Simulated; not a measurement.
Tl:
```xyz
3
Lattice="1.7694 1.0215 8.1990 -1.7694 1.0215 8.1990 0.0000 -2.0431 8.1990" Properties=species:S:1:pos:R:3 pbc="T T T"
Tl     0.0000     0.0000     0.0000
Tl     0.0000     0.0000     5.4356
Tl     0.0000     0.0000    19.1615
```

Relaxed with r²SCAN+D4. Special points in fractions of this cell's reciprocal vectors: Γ (0.000, 0.000, 0.000); T (0.500, 0.500, 0.500); H2 (0.823, 0.177, 0.500); H0 (0.500, -0.177, 0.177); L (0.500, 0.000, 0.000); S0 (0.339, -0.339, 0.000); S2 (0.661, 0.000, 0.339); F (0.500, 0.000, 0.500).

List the band energies nearest the Fermi level at these points for DFT-r²SCAN+D4 with PAW potentials.

In eV from the Fermi level; about four levels below and three above (degenerate sets whole), none deeper than 8.9 eV; points with the same levels are listed once.

```json
[
 {"k": "Γ", "below": "-7.65 -7.48", "above": "1.02 1.13 7.96 7.96"},
 {"k": "T", "below": "-5.08 -2.68", "above": "6.68 6.94 7.49 7.49"},
 {"k": "H2", "below": "-4.69 -1.26 -0.63 -0.32", "above": "1.06 1.08 2.22"},
 {"k": "L", "below": "-4.65 -2.43 -1.07 -0.77", "above": "3.64 4.35 4.41"},
 {"k": "S0", "below": "-4.87 -4.62 -1.13 -0.97", "above": "0.20 0.24 1.65"},
 {"k": "F", "below": "-4.63 -2.58 -0.87 -0.07", "above": "2.37 3.59 4.19"}
]
```

Space group R-3m (9R (Sm type)). The workflow started from a Materials Project entry (that database holds measured and hypothetical structures alike); the Crystallography Open Database copy checked does not list it. It is not the phase usual at ambient conditions (space group No. 194). The cell was relaxed with r²SCAN+D4 under the symmetry of its start; its stability against distortions is not shown here. The pairwise dispersion correction was not fitted to metals. Scalar-relativistic: spin–orbit coupling is off unless named, which matters more the heavier the elements.

Potentials: the later of the program's two PAW sets.
